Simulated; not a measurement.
## Band table of CaS (zincblende type)

```yaml
crystal:
  lattice:
    - [0.00000, 3.07713, 3.07713]
    - [3.07713, 0.00000, 3.07713]
    - [3.07713, 3.07713, 0.00000]
  atoms:
    - { symbol: Ca, position: [0.00000, 0.00000, 0.00000] }
    - { symbol: S, position: [0.25000, 0.25000, 0.25000] }
```

The cell comes from a relaxation on PAW files under the same functional, begun from a prototype that needn't be the stable phase.

Level of theory: DFT with LDA, scalar-relativistic, in the program; a Γ-centred 12×12×12 k mesh, Fermi–Dirac smearing of 0.05 eV, no spin polarisation. PAW: frozen-core files, cutoff 420 eV.

This run: the series' base cell.

The PAW files were made under PBE.

Path points, in fractions of the reciprocal vectors: Γ (0.000, 0.000, 0.000), X (-0.500, -0.500, 0.000), U (-0.375, -0.375, 0.250), K (-0.375, 0.000, 0.375), L (0.000, 0.000, 0.500), W (-0.500, -0.250, 0.250). The distance column jumps between branches of the path. Levels in eV from the valence-band top; bands 2 to 10, counted from the lowest band of the run. The gap is 3.57 eV, the pressure 0.00 GPa.

```
# k(1/Å) point b2 b3 b4 b5 b6 b7 b8 b9 b10
0.000 Γ -19.22 -19.22 -19.22 -10.00 -0.21 -0.21 -0.21 3.57 5.79
0.128 - -19.23 -19.22 -19.22 -9.98 -0.30 -0.21 -0.21 3.74 5.67
0.255 - -19.24 -19.23 -19.23 -9.92 -0.51 -0.19 -0.19 4.20 5.38
0.383 - -19.25 -19.23 -19.23 -9.84 -0.77 -0.16 -0.16 4.66 5.18
0.510 - -19.27 -19.24 -19.24 -9.74 -1.00 -0.12 -0.12 4.43 5.69
0.638 - -19.29 -19.24 -19.24 -9.64 -1.17 -0.08 -0.08 4.09 5.98
0.766 - -19.31 -19.25 -19.25 -9.56 -1.29 -0.04 -0.04 3.82 5.73
0.893 - -19.32 -19.25 -19.25 -9.50 -1.36 -0.01 -0.01 3.66 5.46
1.021 X -19.32 -19.25 -19.25 -9.48 -1.38 0.00 0.00 3.60 5.35
1.066 - -19.32 -19.25 -19.25 -9.48 -1.37 -0.01 0.00 3.61 5.35
1.111 - -19.32 -19.25 -19.25 -9.48 -1.35 -0.04 0.00 3.62 5.34
1.156 - -19.32 -19.25 -19.25 -9.48 -1.33 -0.08 0.00 3.64 5.34
1.201 - -19.32 -19.26 -19.25 -9.48 -1.29 -0.14 0.00 3.67 5.33
1.247 - -19.32 -19.26 -19.25 -9.49 -1.24 -0.21 0.00 3.71 5.34
1.292 - -19.32 -19.26 -19.25 -9.49 -1.19 -0.28 0.00 3.76 5.36
1.337 - -19.32 -19.26 -19.25 -9.49 -1.12 -0.37 -0.01 3.82 5.38
1.382 U -19.31 -19.26 -19.24 -9.50 -1.06 -0.46 -0.01 3.90 5.42
2.007 K -19.31 -19.26 -19.24 -9.50 -1.06 -0.46 -0.01 3.90 5.42
2.142 - -19.31 -19.27 -19.24 -9.52 -0.83 -0.71 -0.02 4.20 5.57
2.278 - -19.30 -19.26 -19.24 -9.57 -0.90 -0.59 -0.03 4.62 5.48
2.413 - -19.29 -19.25 -19.23 -9.64 -0.99 -0.40 -0.06 5.08 5.32
2.549 - -19.28 -19.24 -19.23 -9.73 -0.94 -0.27 -0.09 5.27 5.27
2.684 - -19.26 -19.23 -19.23 -9.83 -0.78 -0.21 -0.13 4.87 5.35
2.819 - -19.24 -19.23 -19.22 -9.92 -0.54 -0.20 -0.17 4.26 5.51
2.955 - -19.23 -19.22 -19.22 -9.98 -0.31 -0.21 -0.20 3.76 5.70
3.090 Γ -19.22 -19.22 -19.22 -10.00 -0.21 -0.21 -0.21 3.57 5.79
3.201 - -19.23 -19.22 -19.22 -9.99 -0.28 -0.21 -0.21 3.70 5.75
3.311 - -19.24 -19.22 -19.22 -9.94 -0.46 -0.19 -0.19 4.05 5.68
3.422 - -19.25 -19.23 -19.23 -9.88 -0.68 -0.16 -0.16 4.52 5.61
3.532 - -19.27 -19.23 -19.23 -9.81 -0.89 -0.14 -0.14 4.98 5.59
3.643 - -19.29 -19.23 -19.23 -9.73 -1.06 -0.11 -0.11 5.30 5.63
3.753 - -19.31 -19.23 -19.23 -9.67 -1.18 -0.09 -0.09 5.43 5.74
3.864 - -19.32 -19.23 -19.23 -9.62 -1.26 -0.08 -0.08 5.45 5.87
3.974 L -19.32 -19.23 -19.23 -9.61 -1.28 -0.08 -0.08 5.44 5.94
4.064 - -19.32 -19.23 -19.23 -9.61 -1.26 -0.11 -0.07 5.36 5.84
4.155 - -19.32 -19.24 -19.23 -9.59 -1.21 -0.19 -0.07 5.13 5.68
4.245 - -19.31 -19.25 -19.24 -9.57 -1.14 -0.31 -0.05 4.82 5.54
4.335 - -19.31 -19.25 -19.24 -9.55 -1.04 -0.44 -0.05 4.50 5.43
4.425 - -19.31 -19.26 -19.24 -9.52 -0.94 -0.57 -0.04 4.22 5.34
4.516 - -19.31 -19.26 -19.25 -9.50 -0.85 -0.66 -0.05 4.00 5.29
4.606 - -19.31 -19.27 -19.25 -9.49 -0.81 -0.70 -0.05 3.86 5.26
4.696 W -19.31 -19.27 -19.25 -9.48 -0.81 -0.69 -0.06 3.82 5.24
4.760 - -19.31 -19.26 -19.25 -9.48 -0.89 -0.61 -0.06 3.81 5.25
4.824 - -19.31 -19.26 -19.25 -9.48 -1.01 -0.48 -0.05 3.79 5.26
4.888 - -19.32 -19.26 -19.25 -9.48 -1.11 -0.35 -0.04 3.75 5.27
4.951 - -19.32 -19.26 -19.25 -9.48 -1.20 -0.24 -0.03 3.71 5.29
5.015 - -19.32 -19.25 -19.25 -9.48 -1.28 -0.14 -0.02 3.67 5.31
5.079 - -19.32 -19.25 -19.25 -9.48 -1.33 -0.06 -0.01 3.63 5.33
5.143 - -19.32 -19.25 -19.25 -9.48 -1.36 -0.02 0.00 3.61 5.34
5.207 X -19.32 -19.25 -19.25 -9.48 -1.38 0.00 0.00 3.60 5.35
```

Cost: the run behind this (2 atoms in its input) needed 1.9 s of wall time on one thread of AMD EPYC 9R45 (Zen 5), with a peak memory of 0.37 GiB. Launch command: `dft run input.yaml --threads 1 --pin off --max-ram 2048MiB --backend cpu --events-out ev --progress --plain --runs-dir out`. The host was shared, and the program was a development build.
